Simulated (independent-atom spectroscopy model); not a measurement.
Calculated: angle-resolved photoelectron peak ratio of a uniform film on a substrate, with effective attenuation lengths from TPP-2M inelastic mean free paths (nominal band gaps) corrected for elastic scattering by the single-scattering albedo, Dirac-Hartree-Slater cross sections, magic-angle geometry in the dipole approximation. Angles are from the surface normal. Film TiN (4.62 g/cm³) on MgO (3.58 g/cm³), photon energy 1253.6 eV, peaks Ti 2p3/2 (film) and O 1s (substrate).

Attenuation lengths: 1.39 nm for the film peak in the film, 1.27 nm for the substrate peak in the film and 1.59 nm in the substrate.

Q: The model is R = R∞·[1 − exp(−d/(L_f cos θ))]/exp(−d/(L_s cos θ)), with L_f and L_s the lengths of the film and substrate peaks in the film, and R∞ = 1.310 the ratio of the two bulk signals. How thick is the film?

| emission angle (°) | film/substrate ratio |
| --- | --- |
| 0 | 2.81 |
| 10 | 2.88 |
| 20 | 3.13 |
| 30 | 3.64 |
| 40 | 4.61 |
| 45 | 5.42 |
| 50 | 6.66 |
| 55 | 8.66 |

A: d = 1.5 nm. At normal emission 1 − exp(−d/L_f) = 0.660 and exp(−d/L_s) = 0.308, which gives R ≈ 2.81.
